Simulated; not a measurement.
Given:

CrGe:
```xyz
2
Lattice="0.0000 2.5076 2.5076 2.5076 0.0000 2.5076 2.5076 2.5076 0.0000" Properties=species:S:1:pos:R:3 pbc="T T T"
Ge     0.0000     0.0000     0.0000
Cr     2.5076     2.5076     2.5076
```
The run is spin-polarised.

This is the PBE-relaxed structure.

### Question
All from DFT-PBE with PAW potentials, unless another level is named. Estimate the Bader charges.

### Answer
Ge -0.66, Cr +0.66 e.

Space group Fm-3m (rock salt). The cell is a constructed one: a structure type filled with these elements; neither database checked (COD, Materials Project) lists it. Its standing as an ambient phase is unchecked. Symmetry was held in the PBE relaxation. At this level the phase is mechanically unstable. The final state is ferromagnetic, chosen from 3 collinear starts compared on coarse meshes (ties went to the first, and starts can fall back to one state), not a proven ground state.

Potentials: the later of the program's two PAW sets.
